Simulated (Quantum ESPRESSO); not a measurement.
```xyz
6
Lattice="3.1564 0.0000 0.0000 -1.5782 2.7335 0.0000 0.0000 0.0000 28.2000" Properties=species:S:1:pos:R:3 pbc="T T T"
S      0.0000     1.8223    -4.6163
S      0.0000     1.8223    -1.4649
S      1.5782     0.9112     1.4649
S      1.5782     0.9112     4.6163
W      1.5782     0.9112    -3.0397
W      0.0000     1.8223     3.0397
```

Two neighbouring layers were cut from Materials Project entry mp-224 and relaxed with PBE+D3(BJ) in a cell 28.2 Å high, with the Coulomb interaction truncated along z.

Problem. What does PBE (Quantum ESPRESSO, PseudoDojo norm-conserving, 74 Ry, no spin-orbit coupling) give for the electronic structure near the Fermi level?

Solution. The PBE gap is 1.35 eV; at least one edge lies off the plotted path, at a point of the SCF mesh. The smallest direct gap is 1.88 eV. The valence-band maximum lies 5.25 eV below the vacuum level. Without spin-orbit coupling, band edges of such heavy elements can be off by tenths of an eV.
